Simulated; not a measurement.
Here is the system:

GaAs:
```cif
data_As2Ga2
_chemical_formula_sum 'Ga2 As2'
_space_group_name_H-M_alt 'P 1'
_space_group_IT_number 1
_cell_length_a 3.99394
_cell_length_b 3.99394
_cell_length_c 6.58583
_cell_angle_alpha 90.000
_cell_angle_beta 90.000
_cell_angle_gamma 120.000
loop_
_space_group_symop_operation_xyz
  'x, y, z'
loop_
_atom_site_label
_atom_site_type_symbol
_atom_site_fract_x
_atom_site_fract_y
_atom_site_fract_z
_atom_site_occupancy
Ga1 Ga 0.33333 0.66667 0.00007 1
Ga2 Ga 0.66667 0.33333 0.50007 1
As1 As 0.33333 0.66667 0.37393 1
As2 As 0.66667 0.33333 0.87393 1
```

This is the r²SCAN-relaxed structure.

All from the unnamed program at the r²SCAN level (PAW), unless another level is named.

Give the Bader charges.

Ga +0.77, As -0.77 e.

Space group P6_3mc (wurtzite). The workflow started from a Materials Project entry (that database holds measured and hypothetical structures alike); the Crystallography Open Database copy checked does not list it. It is not the phase usual at ambient conditions (space group No. 216). Symmetry was held in the r²SCAN relaxation; whether a distortion lowers the energy is not shown.

Potentials: the later of the program's two PAW sets.
